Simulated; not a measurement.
CdTe: computed property card

CdTe (CsCl type, Pm-3m), a = b = c = 3.7857 Å, α = β = γ = 90.00°.

Space group Pm-3m (No. 221), CsCl type; conventional cell a = 3.786 Å, b = 3.786 Å, c = 3.786 Å, α = 90.00°, β = 90.00°, γ = 90.00°.

Method: DFT-PBE with PAW potentials. Geometry: relaxed at this level of theory. Other levels are named where they apply.

Cell and energy:

```yaml
volume_per_atom: 27.13 Å³
density: 7.35 g/cm³
Formation energy from the elements (no fitted shifts): 0.076 eV/atom
```

Electronic structure:

```yaml
electronic_character: metallic (no gap)
Density of states at the Fermi level: 0.79 states/eV per atom (mean over ±0.08 eV)
Gap with spin–orbit coupling: none (metallic)
```

Mechanics:

```yaml
Bulk modulus (Birch–Murnaghan fit): 45.2 GPa
Pressure derivative B′: 4.8
```

The start of the workflow was typed in or built on a structure type; neither database checked (COD, Materials Project) lists it. It is not the phase usual at ambient conditions (space group No. 216). The PBE relaxation kept the symmetry of its start; whether a distortion lowers the energy is not shown. The volume moved by 18 % from the start of the relaxation. The references are the lowest solids computed at this level, not always the standard phases. Scalar-relativistic: spin–orbit coupling is off unless named, which matters more the heavier the elements.

Potentials: the later of the program's two PAW sets.
